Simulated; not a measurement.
Here is the system:

Cs3Sb:
```cif
data_Cs3Sb
_chemical_formula_sum 'Cs3 Sb1'
_space_group_name_H-M_alt 'P 1'
_space_group_IT_number 1
_cell_length_a 6.51913
_cell_length_b 6.51913
_cell_length_c 6.51913
_cell_angle_alpha 60.000
_cell_angle_beta 60.000
_cell_angle_gamma 60.000
loop_
_space_group_symop_operation_xyz
  'x, y, z'
loop_
_atom_site_label
_atom_site_type_symbol
_atom_site_fract_x
_atom_site_fract_y
_atom_site_fract_z
_atom_site_occupancy
Cs1 Cs 0.75000 0.75000 0.75000 1
Cs2 Cs 0.25000 0.25000 0.25000 1
Cs3 Cs 0.50000 0.50000 0.50000 1
Sb1 Sb 0.00000 0.00000 0.00000 1
```

This is the r²SCAN-relaxed structure.

**Question.** All from the unnamed program at the r²SCAN level (PAW), unless another level is named. Predict the formation energy from the elements (no fitted shifts).

**Answer.** -0.52 eV/atom.

**Question.** Give the electron effective mass with spin–orbit coupling.

**Answer.** 0.19 mₑ (isotropic).

**Question.** And the smallest direct gap on the standard path?

**Answer.** 1.51 eV.

Space group Fm-3m. The workflow started from a Materials Project entry (that database holds measured and hypothetical structures alike); the Crystallography Open Database copy checked does not list it. Whether it is the stable phase at ambient conditions was not checked. The r²SCAN relaxation kept the symmetry of its start; its stability against distortions is not shown here. The references are the lowest solids computed at this level, not always the standard phases. Scalar-relativistic: spin–orbit coupling is off unless named, which matters more the heavier the elements.

Potentials: the later of the program's two PAW sets.
